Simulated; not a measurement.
AlPd:
```cif
data_AlPd
_chemical_formula_sum 'Pd1 Al1'
_space_group_name_H-M_alt 'Pm-3m'
_space_group_IT_number 221
_space_group_name_Hall '-P 4 2 3'
_cell_length_a 3.04171
_cell_length_b 3.04171
_cell_length_c 3.04171
_cell_angle_alpha 90.000
_cell_angle_beta 90.000
_cell_angle_gamma 90.000
loop_
_atom_site_label
_atom_site_type_symbol
_atom_site_symmetry_multiplicity
_atom_site_Wyckoff_symbol
_atom_site_fract_x
_atom_site_fract_y
_atom_site_fract_z
_atom_site_occupancy
Pd1 Pd 1 a 0.00000 0.00000 0.00000 1
Al1 Al 1 b 0.50000 0.50000 0.50000 1
```

Relaxed with PBEsol.

### Question
Decompose the optical modes at the zone centre into irreducible representations, and say which are infrared and Raman allowed.

### Answer
Point group m-3m: Γ_opt = T1u. Infrared: T1u. Raman: none.

### Question
Assign frequencies (DFPT, DFT-PBEsol with PAW potentials).

### Answer
T1u 238 cm⁻¹.

The start of the workflow was typed in or built on a structure type; the Crystallography Open Database copy checked does not list it. Whether it is the stable phase at ambient conditions was not checked. Symmetry was held in the PBEsol relaxation; whether a distortion lowers the energy is not shown. No spin polarisation was allowed. As this level gives no gap, phonon frequencies hold no LO–TO term and depend on the k-mesh and smearing (Fermi–Dirac, 0.1 eV here).

Potentials: the earlier of the program's two PAW sets. The files were generated under PBE; for other functionals the program regenerates the frozen cores, and for LDA and PBEsol the local potential too.
